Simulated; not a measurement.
**Li3Ac**

Level of theory: DFT, PBE, scalar-relativistic, no spin polarisation; plane waves to 600 eV with PAW datasets, Γ-centred 10×10×10 mesh, 0.05 eV Gaussian smearing. The datasets are the program's generated set soft_2.

```
Ac Li
1.0
    -2.38424    2.38424    4.91152
     2.38424   -2.38424    4.91152
     2.38424    2.38424   -4.91152
Ac Li
1 3
Direct
  0.00000 0.00000 0.00000
  0.75000 0.25000 0.50000
  0.25000 0.75000 0.50000
  0.50000 0.50000 0.00000
```

The chain of runs began from a structure of the Materials Project database, expanded in volume; all values here are this work's own. Such entries can be computed or ordered models and not known phases.

The cell has space group I4/mmm (read at 0.01 Å). In it the stress is 0.06, 0.06, -0.08, 0.00, 0.00, 0.00 GPa, so the shape isn't fully relaxed, and the largest force component 0.000 eV/Å. Each change below starts from this cell, without further relaxation. Stress is in GPa, positive in compression, in the order xx, yy, zz, yz, xz, xy; energies are counted from the cell above and are free energies with the smearing's entropy, which match forces and stress in a metal.

Problem. One atom was moved along a Cartesian axis, and these forces appeared. Which atom, and about how far?
```
atom  Fx (eV/Å)     Fy      Fz
 Ac1     -0.228  0.000   0.000
 Li2      0.055  0.000  -0.008
 Li3      0.055  0.000   0.008
 Li4      0.118  0.000   0.000
```

Solution. Atom 1 (Ac) is moved by 0.08 Å along x; the energy changes by 9.1 meV per cell.

Problem. What happens when atom 2 (Li) is moved by 0.08 Å along x?

Solution. The energy changes by 3.4 meV per cell, and the force on it along the shift is -0.084 eV/Å (−F/u = 1.05 eV/Å²). Stress: 0.06, 0.06, -0.07, 0.00, 0.25, 0.00.
| atom | Fx (eV/Å) | Fy | Fz |
| --- | --- | --- | --- |
| Ac1 | 0.055 | 0.000 | 0.007 |
| Li2 | -0.084 | 0.000 | -0.005 |
| Li3 | 0.017 | 0.000 | 0.000 |
| Li4 | 0.012 | 0.000 | -0.001 |
In a harmonic crystal the energy would rise by −½F·u = ½ × 1.05 × 0.08² eV = 3.4 meV, which matches.

Problem. What stress follows from an engineering strain of -1 % in xy, atoms carried along?

Solution. 0.06, 0.06, -0.08, 0.00, 0.00, 0.10 GPa; the energy changes by 0.3 meV per cell.
The change of the stress over the strain gives a clamped-atom stiffness of about 9.7 GPa for this component.

Problem. What stress follows from an engineering strain of -1 % in xz, atoms carried along?

Solution. 0.06, 0.06, -0.08, 0.00, 0.16, 0.00 GPa; the energy changes by 0.6 meV per cell.
```
atom  Fx (eV/Å)     Fy     Fz
 Ac1      0.000  0.000  0.000
 Li2     -0.022  0.000  0.000
 Li3      0.022  0.000  0.000
 Li4      0.000  0.000  0.000
```
The change of the stress over the strain gives a clamped-atom stiffness of about 16.3 GPa for this component.

Problem. All atoms and the cell are disturbed at random:
```xyz
4
Lattice="-2.3309 2.3272 4.9373 2.4160 -2.3449 4.9872 2.3637 2.3777 -4.9459" Properties=species:S:1:pos:R:3 pbc="T T T"
Ac   -0.1611    0.0161    0.0343
Li    0.0941    2.3830    2.4854
Li    2.4512    0.1673    2.3876
Li    0.1071   -0.2154    5.0335
```
Give the energy change, the stress and the forces.

Solution. 169.4 meV per cell; stress 0.70, 0.06, 0.14, 0.30, -0.35, -0.69 GPa.
| atom | Fx (eV/Å) | Fy | Fz |
| --- | --- | --- | --- |
| Ac1 | 0.740 | -0.317 | -0.294 |
| Li2 | -0.107 | -0.015 | 0.032 |
| Li3 | -0.228 | -0.177 | 0.322 |
| Li4 | -0.405 | 0.508 | -0.060 |

Problem. All atoms and the cell are disturbed at random:
```xyz
4
Lattice="-2.3346 2.3848 4.9049 2.3420 -2.3712 4.9019 2.3601 2.3967 -4.8983" Properties=species:S:1:pos:R:3 pbc="T T T"
Ac   -0.0646    0.0741   -0.1728
Li    0.1785    2.2862    2.5645
Li    2.1736    0.0323    2.5714
Li    0.0838    0.0245    4.8488
```
Give the energy change, the stress and the forces.

Solution. 224.2 meV per cell; stress 0.71, 0.75, 0.53, 0.19, 1.18, -0.19 GPa.
```tsv
atom	Fx (eV/Å)	Fy	Fz
Ac1	0.505	-0.191	0.906
Li2	-0.391	0.083	-0.572
Li3	0.168	0.037	-0.495
Li4	-0.283	0.071	0.161
```

For elements this heavy, spin–orbit coupling would shift levels and gaps; it isn't included here.

Time and hardware: 7 timed runs behind this (PBE single point; inputs of 4 atoms) took 27 s to 1.8 min of wall time each (median 56 s), on 2 threads (processor not recorded). Launch command: `dft run input.yaml --threads 2 --pin off --max-ram 2662MiB --backend cpu --events-out ev --progress --plain --runs-dir out`. The program was a development build.
